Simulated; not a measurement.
**One compound in many structure types**

Relaxing one composition in several structure types shows which are competitive, which pressure would favour, and how volume and gap change with structure.

TiO2, anatase serves as the reference. The reference is the lowest phase computed, not the stable form in nature: bulk TiO2 is most stable as rutile at ambient pressure, which r²SCAN wrongly places above anatase. The crossing pressure for rutile below carries this miss.

Data:

Levels of theory: energy: r²SCAN, total energy at 0 K with the change to a 700 eV cutoff added (comparable within one formula alone); volume per atom: r²SCAN, relaxed cell; gap: r²SCAN.

Model: ΔE = E − E_ref; ΔV = V − V_ref; temperature scale ΔE/k_B = 11.605 K/meV × ΔE.

```tsv
crystal	E (eV/atom)	V (Å³/atom)	gap (eV)	ΔE (meV/atom)	ΔV (Å³/atom)	ΔE/k_B (K)
TiO2, rutile	−1215.433	10.40	2.22	14.0	−1.00	160
TiO2, Pnma oP12	−1215.380	16.37	3.56	67.0	4.97	780
TiO2, P2₁/c mP12	−1215.407	9.67	2.70	40.0	−1.73	460
TiO2, anatase, reference	−1215.447	11.40	2.53	0.0	0.00	0
```

Run started from a generated or typed cell of the structure named: TiO2, anatase. Started from a marcasite cell, which relaxed to rutile: TiO2, rutile. No claim is made that these are known or stable phases: TiO2, Pnma oP12; TiO2, P2₁/c mP12. Dynamically unstable, with imaginary phonons beyond 50i cm⁻¹ at the level named: TiO2, rutile (PBE; a failure of that functional, as real rutile is dynamically stable). Spin–orbit coupling is left out unless named.

Worked example:

The steps for TiO2, P2₁/c mP12:

- ΔE = 1000 × (−1215.407 − (−1215.447)) = 40.0 meV/atom
- ΔV = 9.67 − 11.40 = −1.73 Å³/atom
- ΔE/k_B: 11.605 × 40.0 = 460 K

Result:

In order of ΔE, lowest first: TiO2, anatase (0.0 ± 5.0), TiO2, rutile (14.0 ± 5.0), TiO2, P2₁/c mP12 (40.0 ± 5.0), TiO2, Pnma oP12 (67.0 ± 5.0). The ± follows from allowances picked for this note (energy 0.004 eV/atom, 3 meV/atom on the figure itself), carried to first order and added in quadrature, each row's own inputs moving alone; ≈ joins neighbours closer than their two ± added in quadrature.

Denser than the reference, so favoured by pressure; with fixed volumes the enthalpies cross at P ≈ 0.1602 ΔE/|ΔV|: TiO2, rutile 0.1602 × 14.0/1.00 = 2.2 GPa, TiO2, P2₁/c mP12 0.1602 × 40.0/1.73 = 3.7 GPa. Each is against the reference alone, so another phase may come first, and differences in compressibility move them.

Caveats:

Vibrational free energy is left out, and phases that were not computed could lie lower. Rows are a sample of the computed phases of this formula. Limits of the draw: a spread of over 30 meV/atom, none over 0.9 eV/atom above the reference, within 8 meV/atom of the lowest or within 3 meV/atom of a neighbour. As a rule kept out of such tables: 4f compounds, open-shell compounds run without a Hubbard term, cells close to a higher symmetry, and runs set to a pressure or over 12 % in volume from the crystal's fullest run.
